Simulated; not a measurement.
**Settings compared: CdIn**

The command:

```bash
dft run input.yaml --threads 1 --pin off --max-ram 2560MiB --backend cpu --events-out ev --progress --plain --runs-dir out
```

The input file (plane waves):

```yaml
crystal:
  lattice:
    - [4.212672, 0.0, 0.0]
    - [2.106336, -5.658284, 0.0]
    - [0.0, 0.0, -4.354573]
  atoms:
    - { symbol: In, position: [0.398, 0.204, 0.75] }
    - { symbol: In, position: [0.602, 0.796, 0.25] }
    - { symbol: Cd, position: [0.145, 0.71, 0.75] }
    - { symbol: Cd, position: [0.855, 0.29, 0.25] }
  symmetry: { tolerance: 0.0003 }
kpoints:
  mp_grid: { grid: [5, 5, 4], shift: [0, 0, 0] }
magnetization:
  spin_polarized: false
scf:
  occupations: { method: fermi_dirac }
hamiltonian:
  pseudopotentials: { kind: paw }
  xc: pbe
basis:
  ecutwfc: 420
output:
  forces: true
  stress: true
  eigenvalues: true
  write_density: true
  write_potential: true
  elf: true
  volumetric_format: npy
```

Origin of the cell: a known structure type with other elements, at an estimated volume, so it need not be a known compound.

The smearing width isn't typed, so it takes its default of 0.1 eV.

Output of this run (shortened):

```
Pseudopotentials: kind: paw
Pseudopotential: In, paw, valence charge 13, recommended cutoff 420 eV (normal), In.paw
Pseudopotential: Cd, paw, valence charge 20, recommended cutoff 420 eV (normal), Cd.paw
Functional definition: PBE
  exchange = pbe_x(kappa = kappa, mu = beta*pi^2/3)
  correlation = pbe_c(beta = beta)
Crystal: 4 atoms, lattice volume = 103.798 Å³
Basis set: ecut = 420 eV, 2015 PW (Γ), exchange–correlation on 60×90×60 points (8 copies of the dense FFT grid, shifted against one another)
Bands: 40, of which v1, the nominal top of the filled ones, is band 33 counted from 1 (32 counted from 0)
Symmetry: 8 space group operations
Space group: Cmcm (ITA 63), of the structure as read, at distance tolerance 1.4e-3 Å
k-points: 27 of 100
[… 4 lines left out …]
Initial density: superposition of atomic densities (neutral atoms: chi_scale 0, normalization atom), corrected by the library's trained network
Functional: x = pbe(κ = 0.804, μ = 0.219515), c = pbe(β = 0.066725)
SCF iter   1: F=—  HF=-27704.234720 eV  Δρ=1.23e-3  dr2=2.44e-3  defer=7
SCF iter   2: F=—  HF=-27704.235418 eV  Δρ=7.91e-4  dr2=1.05e-3  defer=6
SCF iter   3: F=—  HF=-27704.235459 eV  Δρ=2.27e-4  dr2=1.15e-4  defer=6
SCF iter   4: F=—  HF=-27704.235455 eV  Δρ=8.74e-5  dr2=1.77e-5  defer=6
SCF iter   5: F=—  HF=-27704.235463 eV  Δρ=2.80e-5  dr2=2.72e-6  defer=6
SCF iter   6: F=—  HF=-27704.235463 eV  Δρ=1.05e-5  dr2=4.04e-7  defer=6
SCF iter   7: F=-27704.235463 eV  HF=-27704.235463 eV  Δρ=4.49e-6  dr2=4.01e-8
SCF 1 converged in 7 iterations: F = -27704.235463 eV  dr2 = 4.01e-8
SCF converged after 7 iterations
Free energy (F): -27704.235463 eV
Harris-Foulkes:  -27704.235463 eV  (|F-HF|=2.49e-8)
Internal energy: -27704.167975 eV  (E = F + TS)
E sigma→0 (E₀):  -27704.201719 eV
Entropy (-TS):   -0.067488 eV (-16.872 meV/atom)
Fermi energy:    10.925141 eV
--- Per-component energies (eV) ---
  E_band       = -961.459859
  E_kinetic    = 1493.485903
  E_local      = -8984.950264  (includes V_loc(G=0)·N_el)
  E_nonlocal   = 796.004418
  E_hartree    = 4027.245941
  E_xc         = -785.587444
  E_vxc        = -643.494814  (∫ρ·V_xc dr)
  E_paw        = -16469.688331  (= ΣΔE_a)
  E_vpaw       = -1677.003613  (= ΣTr[D̂ρ^β])
  E_aug_tail   = 0.000077  (compensation charges beyond the density's cutoff)
  E_ewald      = -7780.678275
  E_smearing   = -0.067488  (= −TS)
  Σ components = -27704.235463   (vs F -27704.235463, Δ=0.00e0)
--- Forces (eV/Å), atoms counted from 1 ---
  atom   1  In     0.000000     0.331902     0.000000
  atom   2  In     0.000000    -0.331902     0.000000
  atom   3  Cd     0.000000    -0.372902     0.000000
  atom   4  Cd     0.000000     0.372902     0.000000
  max |Σ_I F_I| component: 5.55e-17 eV/Å
--- Stress (GPa, compression-positive) ---
        0.394127       0.000000       0.000000
        0.000000       4.234779       0.000000
        0.000000       0.000000       0.442023
  P = ⅓ Tr σ = 1.6903 GPa (16.903 kbar)
```

The same input was run again with these changes:

1. `scf.mixing.algorithm` default → anderson; `scf.mixing.beta` default → 0.1; `scf.lower_state_search` default → full
2. `basis.ecutrho_ratio` default → 12; `hamiltonian.dispersion` default → d3bjatm; `hamiltonian.xc` pbe → revpbe
3. `scf.occupations.method` fermi_dirac → tetrahedron; `basis.ecutwfc` 420 → "700 eV"
4. `scf.mixing` default → { algorithm: broyden, beta: 1.0, ndim: 1, preconditioner: none }; `scf.max_iter` default → 100

```tsv
run	end	SCF iterations	P (GPa)	max force component (eV/Å)	moment (μB)	ΔE(σ→0) (meV/atom)
base	converged	7	1.69	0.373	–	0
1	converged	12	1.69	0.373	–	0.00
2	converged	7	-0.81	0.371	–	–
3	converged	7	1.59	0.433	–	-7.22
4	converged	36	1.69	0.373	–	0.00
```

Energies are compared only where functional, datasets, charge and starting cell are the same.

Caveats of the base run: the k mesh is coarse if the cell is a metal.

Run 2: forces of this functional can be a tenth off on datasets made under PBE.
Run 3: forces and stress under tetrahedra may miss the slope of the energy.

The base run ran for 8 s on 1 thread of Arm Neoverse V1, with other jobs on the host, peak memory 0.4 GiB, from the program's own first density.
